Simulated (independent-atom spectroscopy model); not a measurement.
**CaLu₂O₄: electron backscattering and penetration**

Material: CaLu₂O₄, density 8.084 g/cm³ (from a DFT-relaxed cell). Monte Carlo simulation with 6000 electron tracks, free-atom Dirac elastic cross sections and the Joy-Luo stopping power; no straggling, secondaries or channelling.

Beam tilt 30° from the normal.

```tsv
beam (keV)	backscatter coefficient	mean exit energy / beam energy	depth holding 99 % of tracks (nm)	median deposition depth (nm)	radius holding 90 % of exits (nm)
2	0.37	0.72	39	10	18
10	0.42	0.74	390	110	210
20	0.44	0.75	1100	330	630
```

Run: 0.91 s of CPU time on 1 thread of Intel(R) Xeon(R) Processor @ 2.60GHz (shared host), peak memory 0.87 GiB.
